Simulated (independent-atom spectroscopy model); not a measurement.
Calculated: angle-resolved photoelectron peak ratio of a uniform film on a substrate, with effective attenuation lengths from TPP-2M inelastic mean free paths (nominal band gaps) corrected for elastic scattering by the single-scattering albedo, Dirac-Hartree-Slater cross sections, magic-angle geometry in the dipole approximation. Angles are from the surface normal. Film CuO (6.05 g/cm³) on Si (2.33 g/cm³), photon energy 9251.7 eV, peaks Cu 1s (film) and Si 1s (substrate).

Attenuation lengths: 0.567 nm for the film peak in the film, 9.01 nm for the substrate peak in the film and 12.1 nm in the substrate.

Question: The model is R = R∞·[1 − exp(−d/(L_f cos θ))]/exp(−d/(L_s cos θ)), with L_f and L_s the lengths of the film and substrate peaks in the film, and R∞ = 0.5783 the ratio of the two bulk signals. How thick is the film?

```
emission angle (°)  film/substrate ratio
                 0                 0.514
                10                 0.518
                20                 0.530
                30                 0.551
                40                 0.581
                45                 0.601
                50                 0.624
                55                 0.650
```

Answer: d = 0.92 nm. At normal emission 1 − exp(−d/L_f) = 0.803 and exp(−d/L_s) = 0.903, which gives R ≈ 0.514.
